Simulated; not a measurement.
GdCd (CsCl type, Pm-3m), r²SCAN in a plane-wave PAW code, all energies at zero smearing, with the estimated change up to a 700 eV cutoff added, with one set of potentials and settings (totals compare only within such a set). Cell of 2 atoms (1 Gd, 1 Cd): -17615.142 eV.

| element | reference phase | E (eV/atom) |
|---|---|---|
| Gd | P6_3/mmc, 2 atoms in the cell, spin-polarised | -9346.2400 |
| Cd | P6_3/mmc, 2 atoms in the cell | -8268.1834 |

Formation energy per atom, worked out: (-17615.142 − 1×(-9346.2400) − 1×(-8268.1834))/2 = -0.359 eV/atom (-35 kJ per mol of atoms), at 0 K, without zero-point energy or fitted corrections.

The first step of the workflow began from a Materials Project structure, measured or hypothetical; the Crystallography Open Database copy checked does not list it. Whether it is the stable phase at ambient conditions was not checked. The r²SCAN relaxation kept the symmetry of its start; its stability against distortions is not shown here. Magnetic state: ferromagnetic, chosen from 4 collinear starts compared on coarse meshes (ties went to the first, and starts can fall back to one state), not a proven ground state. Gd's 4f shell is half full with all seven spins parallel, which leaves no choice of 4f orbital occupation within this spin state. No Hubbard U is applied. The references are the lowest solids computed at this level, not always the standard phases. Spin–orbit coupling is left out wherever it is not named.

Potentials: the later of the program's two PAW sets.
